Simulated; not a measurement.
CdTe:
```
CELL_PARAMETERS angstrom
      4.56214     0.00000     0.00000
     -2.28107     3.95093     0.00000
      0.00000     0.00000    10.46962
ATOMIC_POSITIONS crystal
  Cd 0.00000 0.49982 0.66667
  Cd 0.50018 0.50018 0.00000
  Cd 0.49982 0.00000 0.33333
  Te 0.00000 0.49992 0.16667
  Te 0.50008 0.50008 0.50000
  Te 0.49992 0.00000 0.83333
```

Relaxed with r²SCAN. Special points in fractions of this cell's reciprocal vectors: Γ (0.000, 0.000, 0.000); M (0.500, 0.000, 0.000); K (0.333, 0.333, 0.000); A (0.000, 0.000, 0.500); L (0.500, 0.000, 0.500); H (0.333, 0.333, 0.500).

List the band energies nearest the valence-band maximum at these points for the unnamed program at the r²SCAN level (PAW).

In eV from the valence-band maximum; about four levels below and three above (degenerate sets whole), none deeper than 8.9 eV; points with the same levels are listed once.

```tsv
k	below	above
Γ	-0.57 -0.57 -0.42 -0.12	0.59 2.93 2.93
M	-1.59 -1.45 -1.14 -1.08	1.88 2.16 2.73
K	-2.35 -2.35 -1.74 -1.17 -1.17	1.40 3.03 3.03
A	-0.61 -0.50 -0.50 0.00	2.14 2.14 3.06
L	-1.53 -1.52 -1.26 -1.01	1.58 2.58 3.06
H	-2.54 -2.54 -1.60 -0.68	2.84 2.84 2.97
```

Space group P6_422. The workflow started from a Materials Project entry (that database holds measured and hypothetical structures alike); the Crystallography Open Database copy checked does not list it. It is not the phase usual at ambient conditions (space group No. 216). The r²SCAN relaxation kept the symmetry of its start; whether a distortion lowers the energy is not shown. Point labels and valley counts follow the cell and symmetry of the run, lower than the named group. Scalar-relativistic: spin–orbit coupling is off unless named, which matters more the heavier the elements.

Potentials: the earlier of the program's two PAW sets. The files were generated under PBE; for other functionals the program regenerates the frozen cores, and for LDA and PBEsol the local potential too.
